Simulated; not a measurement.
One stationary structure of Be. Space group P6₃/mmc (No. 194), hcp (Mg type). Computed with r2SCAN (plane waves to 500 eV, PAW, scalar-relativistic).

```cif
data_Be2
_chemical_formula_sum 'Be2'
_space_group_name_H-M_alt 'P 1'
_space_group_IT_number 1
_cell_length_a 2.26369
_cell_length_b 2.26369
_cell_length_c 3.56387
_cell_angle_alpha 90.000
_cell_angle_beta 90.000
_cell_angle_gamma 120.000
loop_
_space_group_symop_operation_xyz
  'x, y, z'
loop_
_atom_site_label
_atom_site_type_symbol
_atom_site_fract_x
_atom_site_fract_y
_atom_site_fract_z
_atom_site_occupancy
Be1 Be 0.33333 0.66667 0.25000 1
Be2 Be 0.66667 0.33333 0.75000 1
```

```yaml
volume_per_atom: 7.91 Å³
density: 1.89 g/cm³
band_gap: zero (metallic)
Density of states at the Fermi level: about 0.037 states/eV/atom (0.05 eV Fermi–Dirac broadening, 23×23×13 k-mesh)
shortest_distances: Be–Be 2.21 Å
k-mesh: 23×23×13
```

No spin polarisation in the result.

It was reached from a disturbed copy of a P6/mmm (No. 191) cell, against which it lies -0.94 eV/atom.
